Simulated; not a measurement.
A starting guess for Sn$_{4}$HSe$_{8}$:

```xyz
13
Lattice="7.7000 0.0000 0.0000 -3.8500 6.6684 0.0000 0.0000 0.0000 6.1856" Properties=species:S:1:pos:R:3 pbc="T T T"
Se    -1.9250     5.5570     0.0000
Se     0.0000     2.2228     0.0000
Se     1.9250     5.5570     0.0000
Se     3.8500     2.2228     0.0000
Sn     3.8500     4.4456     1.4428
Sn     5.7750     1.1114     1.4428
Sn     0.0000     4.4456     1.4428
Sn     1.9250     1.1114     1.4428
Se     0.0000     0.0000     2.8856
Se    -1.9250     3.3342     2.8856
Se     3.8500     0.0000     2.8856
Se     1.9250     3.3342     2.8856
H      0.0000     0.0000     4.4556
```

**Question.** What pressure and largest force component does r²SCAN+D4 (plane waves, PAW) find here?

**Answer.** 6.0 GPa and 2.53 eV/Å.

**Question.** Cell and atoms are relaxed under the start's symmetry. What changes?

**Answer.** The volume grows by 4.9 % and the energy changes by -84 meV/atom; space group P3m1. Structure at the end of this first relaxation, on a coarse k-mesh:
```xyz
13
Lattice="7.7798 0.0000 0.0000 -3.8899 6.7375 0.0000 0.0000 0.0000 6.3569" Properties=species:S:1:pos:R:3 pbc="T T T"
Se    -1.9883     5.6396    -0.0308
Se     0.0000     2.1957    -0.0308
Se     1.9883     5.6396    -0.0308
Se     3.8899     2.2458    -0.1831
Sn     3.8899     4.3784     1.4562
Sn     5.7367     1.1796     1.4562
Sn     0.0000     4.4917     1.5398
Sn     2.0431     1.1796     1.4562
Se     0.0000     0.0000     3.0007
Se    -1.9788     3.3492     3.0851
Se     3.8899     0.0391     3.0851
Se     1.9788     3.3492     3.0851
H      0.0000     0.0000     4.4831
```

A made-up cell: 1T-SnSe$_{2}$ intercalated with H, one H for four SnSe$_{2}$ cells; neither database checked (COD, Materials Project) lists it. Its standing as an ambient phase is unchecked. The cell was relaxed with r²SCAN+D4 under the symmetry of its start, with no magnetic moments set; its stability against distortions is not shown here. Spin–orbit coupling is left out wherever it is not named.

Potentials: the later of the program's two PAW sets.
